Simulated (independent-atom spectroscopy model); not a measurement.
## Angle-resolved photoemission from 17 nm Sc on MgO

Simulated: angle-resolved photoelectron peak ratio of a uniform film on a substrate, with effective attenuation lengths from TPP-2M inelastic mean free paths (nominal band gaps) corrected for elastic scattering by the single-scattering albedo, Dirac-Hartree-Slater cross sections, magic-angle geometry in the dipole approximation. Angles are from the surface normal. Film Sc (2.95 g/cm³) on MgO (3.58 g/cm³), photon energy 5414.7 eV, peaks Sc 1s (film) and Mg 1s (substrate).

Attenuation lengths: 2.07 nm for the film peak in the film, 7.63 nm for the substrate peak in the film and 7.19 nm in the substrate.

The ratio is R = R∞·[1 − exp(−d/(L_f cos θ))]/exp(−d/(L_s cos θ)), with L_f and L_s the first two lengths and R∞ = 1.545 the ratio of the bulk signals, which holds the third.

```
emission angle (°)  film/substrate ratio
                 0                  14.4
                10                  14.9
                20                  16.6
                30                  20.3
                40                  28.4
                45                  36.1
                50                  49.5
                55                  75.3
```
